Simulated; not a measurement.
Relaxed-ion elastic tensor of CsPbF₃ (cubic perovskite, Pm-3m) in GPa (Voigt order), the unnamed program at the PBEsol level (PAW); density 5.91 g/cm³, 22.32 Å³ per atom.

```
93.3  20.1  20.1   0.0   0.0   0.0
20.1  93.3  20.1   0.0   0.0   0.0
20.1  20.1  93.3   0.0   0.0   0.0
 0.0   0.0   0.0  10.0   0.0   0.0
 0.0   0.0   0.0   0.0  10.0   0.0
 0.0   0.0   0.0   0.0   0.0  10.0
```

Q: Is the crystal mechanically stable?

A: Yes: the smallest eigenvalue of C is 10.0 GPa.

Q: Work out the Voigt, Reuss and Hill averages.

A: K_V = 44.5, K_R = 44.5, K_H = 44.5; G_V = 20.6, G_R = 14.1, G_H = 17.4 GPa.

Q: Give Young's modulus, Poisson's ratio, Pugh's ratio and the universal anisotropy index.

A: E = 9KG/(3K + G) = 46.1 GPa; ν = 0.33; K/G = 2.56 (ductile by the Pugh limit of 1.75); A_U = 5G_V/G_R + K_V/K_R − 6 = 2.31.

Q: Estimate the sound speeds and the Debye temperature.

A: v_l = √((K + 4G/3)/ρ) = 3380 m/s, v_t = √(G/ρ) = 1720 m/s, mean 1920 m/s; Θ = (h/k)(3n/4πV)^(1/3) v_m = 203 K.

Q: Give the Zener ratio and Young's modulus along [100], [110] and [111].

A: A = 2C44/(C11 − C12) = 0.27; 1/E = S11 − 2(S11 − S12 − S44/2)Γ with Γ = 0, 1/4, 1/3 gives 86.1, 33.6, 27.9 GPa.

The workflow started from a Materials Project entry (that database holds measured and hypothetical structures alike); the Crystallography Open Database files this formula in space group No. 221, but the cells were not matched. Its standing as an ambient phase is unchecked. The PBEsol relaxation kept the symmetry of its start; whether a distortion lowers the energy is not shown. Spin–orbit coupling is left out wherever it is not named.

Potentials: the later of the program's two PAW sets.
